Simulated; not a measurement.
ZrW$_{2}$ (cubic Laves (MgCu2 type)), relaxed with r²SCAN (plane waves, PAW): a = 7.6301 Å, b = 7.6301 Å, c = 7.6301 Å, α = 90.00°, β = 90.00°, γ = 90.00°.

ΔH_f (eV/atom): -0.14

Problem. The same phase is relaxed and computed with PBE in the same code. What are the cell and these values now?

Solution. a = 7.6542 Å, b = 7.6542 Å, c = 7.6542 Å, α = 90.00°, β = 90.00°, γ = 90.00°.

- ΔH_f (eV/atom) = -0.15

Standing as an ambient phase not checked: ZrW2, cubic Laves (MgCu2 type). All cells were relaxed under the symmetry of their starts (and spin orders); stability against distortions was not tested throughout. Rows with no word on spin ran without spin polarisation. Spin–orbit coupling is left out wherever it is not named.

Potentials: the later of the program's two PAW sets.

The program is a plane-wave DFT code.

Formation energies count from the lowest solids of the elements computed at the same level, not from gases.
